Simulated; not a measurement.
Phonons of a relaxed structure of Hf by density-functional perturbation theory (low response-accuracy setting, no LO–TO term) at the zone centre. Method: PBE (plane waves to 420 eV, PAW, scalar-relativistic). Γ-centred k-mesh 14×14×4, Fermi–Dirac smearing 0.05 eV. The values are rounded to 5 cm⁻¹; in metals and narrow-gap cells they move by 10 % and more with mesh and smearing.

```cif
data_Hf4
_chemical_formula_sum 'Hf4'
_space_group_name_H-M_alt 'P 1'
_space_group_IT_number 1
_cell_length_a 3.20189
_cell_length_b 3.20189
_cell_length_c 10.21609
_cell_angle_alpha 90.000
_cell_angle_beta 90.000
_cell_angle_gamma 120.000
loop_
_space_group_symop_operation_xyz
  'x, y, z'
loop_
_atom_site_label
_atom_site_type_symbol
_atom_site_fract_x
_atom_site_fract_y
_atom_site_fract_z
_atom_site_occupancy
Hf1 Hf 0.00000 0.00000 0.00000 1
Hf2 Hf 0.00000 0.00000 0.50000 1
Hf3 Hf 0.33333 0.66667 0.25000 1
Hf4 Hf 0.66667 0.33333 0.75000 1
```

Space group P6₃/mmc (No. 194), AFLOW prototype A_hP4_194_ac (A3', as in La).

```json
[
 {"q": "Γ", "wavenumbers (cm⁻¹; i marks imaginary)": "0 (×3), 50 (×4), 70 (×2), 80, 95, 100"}
]
```

No instability shows at these points (nothing beyond 15i cm⁻¹, the threshold used here). Other wavevectors were not sampled, so this does not prove stability.

No spin polarisation in the result.

The cell whose phonons are given is a generated cell of Hf: the first start was made by placing the elements on the sites of a structure type, and the end is a double-hcp stacking, which may be hypothetical for Hf. Hafnium's stable form at ambient conditions is hcp, which has the same space group but a different stacking, with two atoms per cell.
